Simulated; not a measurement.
Input:

Input:
```yaml
crystal:
  lattice:
    - [4.547076971, 0.0, 0.0]
    - [-2.2735384855, 3.9378841699, 0.0]
    - [0.0, 0.0, 7.4872688925]
  atoms:
    - { symbol: In, position: [0.6666666667, 0.3333333333, 0.9880132736] }
    - { symbol: In, position: [0.3333333333, 0.6666666667, 0.4880132736] }
    - { symbol: Sb, position: [0.6666666667, 0.3333333333, 0.3619867264] }
    - { symbol: Sb, position: [0.3333333333, 0.6666666667, 0.8619867264] }
kpoints:
  mp_grid: { grid: [10, 10, 6] }
  band_path:
    path:
      - [[0.0, 0.0, 0.0], [0.5, 0.0, 0.0], [0.3333333333, 0.3333333333, 0.0], [0.0, 0.0, 0.0], [0.0, 0.0, 0.5], [0.5, 0.0, 0.5], [0.3333333333, 0.3333333333, 0.5], [0.0, 0.0, 0.5]]  # Γ-M-K-Γ-A-L-H-A
      - [[0.5, 0.0, 0.5], [0.5, 0.0, 0.0]]  # L-M
      - [[0.3333333333, 0.3333333333, 0.5], [0.3333333333, 0.3333333333, 0.0]]  # H-K
    npoints: 12
basis: { xc_grid: 2 }
hamiltonian:
  xc: lda
  pseudopotentials: { kind: paw }
scf:
  n_extra_bands: 8
  convergence: { dr2_threshold: 0.0000000001 }
  occupations: { method: gaussian, width: 0.05 }
checkpoint: { write: metal.run }
output:
  forces: true
  stress: true
  eigenvalues: true
  cutoff_correction: 700 eV
  dos:
    e_range: [-15.0, 12.0]
    de: 0.05
    nscf_kmesh: { grid: [16, 16, 9] }
    projected: { site_lists: { cell: [In, Sb] } }
```

Output (shortened):

```
Pseudopotential: In, paw, valence charge 13
Pseudopotential: Sb, paw, valence charge 15
Functional definition: SPW92
Crystal: 4 atoms, lattice volume = 134.066 Å³
Basis set: ecut = 420 eV, 2623 PW (Γ), exchange–correlation on 64×64×108 points (8 copies of the dense FFT grid, shifted against one another)
Bands: 36, of which v1, the nominal top of the filled ones, is band 28 counted from 1 (27 counted from 0)
Symmetry: 12 space group operations
Space group: P63mc (ITA 186), of the structure as read, at distance tolerance 5.1e-5 Å
k-points: 56 of 600 (time reversal used)
SCF iter   1: F=—  HF=-23586.289210 eV  |F-HF|=—  |Δ(HF+E_count)|=         —  Δρ=7.02e-3  dr2=3.88e-2  ethr=1.77e-3  ⟨swp⟩=6.8  Hψ=9565  notcnv=0  defer=4
preconditioner: auto → Resta (q_TF=auto, 2.359 Å⁻¹)
SCF iter   2: F=—  HF=-23586.276255 eV  |F-HF|=—  |Δ(HF+E_count)|=   1.30e-2  Δρ=2.84e-3  dr2=6.64e-3  ethr=6.93e-5  ⟨swp⟩=3.0  Hψ=4307  notcnv=0  defer=126
SCF iter   3: F=—  HF=-23586.274739 eV  |F-HF|=—  |Δ(HF+E_count)|=   1.52e-3  Δρ=5.02e-4  dr2=2.15e-4  ethr=1.18e-5  ⟨swp⟩=3.0  Hψ=3468  notcnv=0  defer=126
SCF iter   4: F=—  HF=-23586.274756 eV  |F-HF|=—  |Δ(HF+E_count)|=   1.73e-5  Δρ=1.30e-4  dr2=2.54e-5  ethr=3.85e-7  ⟨swp⟩=3.0  Hψ=3595  notcnv=0  defer=126
SCF iter   5: F=—  HF=-23586.274757 eV  |F-HF|=—  |Δ(HF+E_count)|=   1.01e-6  Δρ=3.21e-5  dr2=2.29e-6  ethr=4.54e-8  ⟨swp⟩=3.0  Hψ=3440  notcnv=0  defer=126
SCF iter   6: F=—  HF=-23586.274760 eV  |F-HF|=—  |Δ(HF+E_count)|=   2.64e-6  Δρ=6.18e-6  dr2=7.96e-8  ethr=4.09e-9  ⟨swp⟩=2.0  Hψ=2234  notcnv=0  defer=126
SCF iter   7: F=—  HF=-23586.274760 eV  |F-HF|=—  |Δ(HF+E_count)|=   3.78e-8  Δρ=1.15e-6  dr2=2.32e-9  ethr=1.42e-10  ⟨swp⟩=2.0  Hψ=2232  notcnv=0  defer=126
SCF iter   8: F=—  HF=-23586.274760 eV  |F-HF|=—  |Δ(HF+E_count)|=   1.91e-9  Δρ=2.57e-7  dr2=1.06e-10  ethr=4.14e-12  ⟨swp⟩=2.1  Hψ=2906  notcnv=0  defer=126
SCF iter   9: F=-23586.274760 eV  HF=-23586.274760 eV  |F-HF|=1.82e-11  |Δ(HF+E_count)|=  4.73e-11  Δρ=9.61e-8  dr2=1.22e-11  ethr=1.00e-12  ⟨swp⟩=9.3  Hψ=8079  notcnv=0
SCF 1 converged in 9 iterations: F = -23586.274760 eV  dr2 = 1.22e-11
NSCF: frozen V_eff on 111 k-points
NSCF: frozen V_eff on 150 k-points
SCF converged after 9 iterations
Free energy (F): -23586.274760 eV
Harris-Foulkes:  -23586.274760 eV  (|F-HF|=1.82e-11)
Internal energy: -23586.274663 eV  (E = F + TS)
E sigma→0 (E₀):  -23586.274711 eV
Entropy (-TS):   -0.000097 eV (-0.024 meV/atom)
Estimated correction to a cutoff of 700 eV: -0.005815 eV
Fermi energy:    7.314427 eV
--- Per-component energies (eV) ---
  E_band       = -528.824593
  E_kinetic    = 906.503036
  E_local      = -6396.321651  (includes V_loc(G=0)·N_el)
  E_nonlocal   = 1474.381395
  E_hartree    = 2742.867748
  E_xc         = -702.885367
  E_vxc        = -397.060257  (∫ρ·V_xc dr)
  E_paw        = -16886.609270  (= ΣΔE_a)
  E_vpaw       = -1602.062677  (= ΣTr[D̂ρ^β])
  E_aug_tail   = 0.000046  (compensation charges beyond the density's cutoff)
  E_ewald      = -4725.897319
  E_core_change = 1.686720  (= ΣΔE_core)
  E_smearing   = -0.000097  (= −TS)
  E_closure    =  0.000000  (closes the sum)
  Σ components = -23586.274760   (vs F -23586.274760, Δ=0.00e0)
  [band-id]    e_kinetic+e_local+e_nonlocal+2·e_hartree+e_vxc+e_vpaw+e_augmentation_tail = -528.824613   (vs E_band -528.824593, Δ=-2.05e-5)
--- Forces (eV/Å), atoms counted from 1 ---
  atom   1  In     0.00000000     0.00000000    -0.00014764
  atom   2  In     0.00000000     0.00000000    -0.00014764
  atom   3  Sb     0.00000000     0.00000000     0.00014818
  atom   4  Sb     0.00000000     0.00000000     0.00014818
  max |Σ_I F_I| component: 1.07e-6 eV/Å
--- Stress (GPa, compression-positive) ---
       -0.000059       0.000000       0.000000
        0.000000      -0.000059       0.000000
        0.000000       0.000000      -0.000257
  P = ⅓ Tr σ = -0.0001 GPa (-0.001 kbar)
--- Band table (eV; the first three rows and the last of 56) ---
  k-point 0: bands = ["-21.2834", "-21.2833", "-21.2808", "-21.2808", "-21.2807", "-21.2807", "-21.2633", "-21.2633", "-21.2618", "-21.2618", "-7.3775", "-7.3237", "-7.3216", "-7.3216", "-7.3064", "-7.3064", "-7.2386", "-7.2386", "-7.2295", "-7.2295", …
  k-point 1: bands = ["-21.2834", "-21.2833", "-21.2808", "-21.2808", "-21.2807", "-21.2807", "-21.2632", "-21.2632", "-21.2619", "-21.2619", "-7.3740", "-7.3274", "-7.3208", "-7.3208", "-7.3076", "-7.3076", "-7.2378", "-7.2378", "-7.2299", "-7.2299", …
  k-point 2: bands = ["-21.2834", "-21.2834", "-21.2808", "-21.2808", "-21.2807", "-21.2807", "-21.2629", "-21.2629", "-21.2622", "-21.2622", "-7.3642", "-7.3373", "-7.3183", "-7.3183", "-7.3107", "-7.3107", "-7.2359", "-7.2359", "-7.2313", "-7.2313", …
  k-point 55: bands = ["-21.2826", "-21.2826", "-21.2806", "-21.2806", "-21.2802", "-21.2802", "-21.2622", "-21.2622", "-21.2618", "-21.2618", "-7.3950", "-7.3950", "-7.2920", "-7.2920", "-7.2900", "-7.2900", "-7.2391", "-7.2391", "-7.2354", "-7.2354", …
```

Cost: very roughly 110 core-seconds on shared cores.

Space group P6_3mc (wurtzite). The first step of the workflow began from a Materials Project structure, measured or hypothetical; the Crystallography Open Database copy checked does not list it. It is not the phase usual at ambient conditions (space group No. 216). The cell was relaxed with LDA under the symmetry of its start; of distortions, only those at the zone centre were tested. Spin–orbit coupling is left out wherever it is not named.

Potentials: the later of the program's two PAW sets.

The program is a plane-wave DFT code.
